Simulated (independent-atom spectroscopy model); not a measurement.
# X-ray reflectivity of La₂O₃ / SnO₂ / Al₂O₃

Simulated: specular X-ray reflectivity by Parratt recursion with Névot-Croce roughness and Henke factors; no beam divergence or background; θ is the grazing angle of incidence, not 2θ. Photon energy 6930.3 eV; layers from the top.

```tsv
layer	density (g/cm³)	thickness (nm)	roughness of its top (nm)
La₂O₃	6.41	36.4	0.45
SnO₂	6.66	5.62	0.82
Al₂O₃	3.95	substrate	0.6
```

```
θ (°)  log₁₀ R
 0.08    -0.03
 0.11    -0.05
 0.14    -0.06
 0.17    -0.08
  0.2    -0.10
 0.23    -0.12
 0.26    -0.15
 0.29    -0.19
 0.32    -0.24
 0.35    -0.32
 0.38    -0.49
 0.41    -0.73
 0.44    -0.99
 0.47    -1.15
  0.5    -1.33
 0.53    -1.58
 0.56    -1.56
 0.59    -1.72
 0.62    -2.02
 0.65    -1.93
 0.68    -1.95
 0.71    -2.29
 0.74    -2.37
 0.77    -2.21
  0.8    -2.37
 0.83    -2.70
 0.86    -2.59
 0.89    -2.53
 0.92    -2.75
 0.95    -2.94
 0.98    -2.81
 1.01    -2.84
 1.04    -3.07
 1.07    -3.12
  1.1    -3.03
 1.13    -3.15
 1.16    -3.36
 1.19    -3.28
 1.22    -3.22
 1.25    -3.42
 1.28    -3.63
 1.31    -3.45
 1.34    -3.40
 1.37    -3.64
  1.4    -3.87
 1.43    -3.64
 1.46    -3.58
 1.49    -3.84
 1.52    -4.08
 1.55    -3.84
```

The reflectivity stays below one half from 0.35° on. Away from its ends the grid shows 9 minima deeper than 0.02 in log₁₀ R, and log₁₀ R is -3.8 at 1.55°.
